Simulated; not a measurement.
ZrC:
```yaml
crystal:
  lattice:
    - [4.57418, 0.00000, 0.00000]
    - [0.00000, 4.57418, 0.00000]
    - [0.00000, 0.00000, 4.57418]
  atoms:
    - { symbol: Zr, position: [0.00000, 0.50000, 0.50000] }
    - { symbol: Zr, position: [0.50000, 0.00000, 0.50000] }
    - { symbol: Zr, position: [0.50000, 0.50000, 0.00000] }
    - { symbol: C, position: [0.50000, 0.00000, 0.00000] }
    - { symbol: C, position: [0.00000, 0.50000, 0.00000] }
    - { symbol: C, position: [0.00000, 0.00000, 0.50000] }
```

Relaxed with PBEsol. Special points in fractions of this cell's reciprocal vectors: Γ (0.000, 0.000, 0.000); X (0.000, 0.500, 0.000); M (0.500, 0.500, 0.000); R (0.500, 0.500, 0.500).

**Question.** List the band energies nearest the Fermi level at these points for plane-wave PAW PBEsol with spin–orbit coupling.

**Answer.** In eV from the Fermi level; about four levels below and three above (degenerate sets whole), none deeper than 8.9 eV; points with the same levels are listed once.

```csv
k,below,above
Γ,-0.95 -0.95 -0.94 -0.94 -0.94 -0.94,0.51 0.51 0.51 0.51
X,-0.27 -0.27 -0.19 -0.19,0.03 0.03 0.08 0.08
M,-0.68 -0.68 -0.02 -0.02,0.81 0.81 0.87 0.87
R,-3.11 -3.11 -3.11 -3.11 -3.09 -3.09,0.29 0.29 0.29 0.29
```

Space group Pm-3m. The start of the workflow was typed in or built on a structure type; neither database checked (COD, Materials Project) lists it. It is not the phase usual at ambient conditions (space group No. 225). The PBEsol relaxation kept the symmetry of its start. At this level the phase is dynamically unstable (imaginary phonons). No spin polarisation was allowed. Its formation energy is positive at this level, so the cell may be metastable or incomplete.

Potentials: the earlier of the program's two PAW sets. The files were generated under PBE; for other functionals the program regenerates the frozen cores, and for LDA and PBEsol the local potential too.
